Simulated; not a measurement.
InGaAs2:
```cif
data_As2GaIn
_chemical_formula_sum 'In1 Ga1 As2'
_space_group_name_H-M_alt 'P-4m2'
_space_group_IT_number 115
_space_group_name_Hall 'P -4 -2'
_cell_length_a 4.16656
_cell_length_b 4.16656
_cell_length_c 5.90342
_cell_angle_alpha 90.000
_cell_angle_beta 90.000
_cell_angle_gamma 90.000
loop_
_atom_site_label
_atom_site_type_symbol
_atom_site_symmetry_multiplicity
_atom_site_Wyckoff_symbol
_atom_site_fract_x
_atom_site_fract_y
_atom_site_fract_z
_atom_site_occupancy
In1 In 1 d 0.00000 0.00000 0.50000 1
Ga1 Ga 1 b 0.50000 0.50000 0.00000 1
As1 As 2 g 0.00000 0.50000 0.23093 1
```

Relaxed at zero pressure with plane-wave PAW HSE06.

Q: The volume is lowered by 6 % and shape and atoms relax at that volume. What pressure results, and how do the axes share the change?

A: 4.6 GPa; a -2.1 %, b -2.1 %, c -2.0 %; the energy rises by 21 meV/atom.

Q: The gap sampled on the k-mesh is 0.63 eV before. And after?

A: 1.03 eV.

Q: Give the new structure.

A: 
Space group P-4m2 (No. 115); a = 4.081 Å, b = 4.081 Å, c = 5.785 Å, α = 90.00°, β = 90.00°, γ = 90.00°

| atom | site | symmetry | x | y | z |
|---|---|---|---|---|---|
| In | 1d | -4m2 | 0.0000 | 0.0000 | 0.5000 |
| Ga | 1b | -4m2 | 0.5000 | 0.5000 | 0.0000 |
| As | 2g | 2mm. | 0.0000 | 0.5000 | 0.2299 |

The phase is kept; no other phase was compared at this pressure.

The first step of the workflow began from a Materials Project structure, measured or hypothetical; the Crystallography Open Database copy checked does not list it. With In and Ga taken as one species the cell has the higher symmetry F-43m, so it may be an ordered model of a mixed-site phase. Whether it is the stable phase at ambient conditions was not checked. The cell was relaxed with HSE06 under the symmetry of its start; whether a distortion lowers the energy is not shown. Spin–orbit coupling is left out wherever it is not named.

Potentials: the later of the program's two PAW sets.
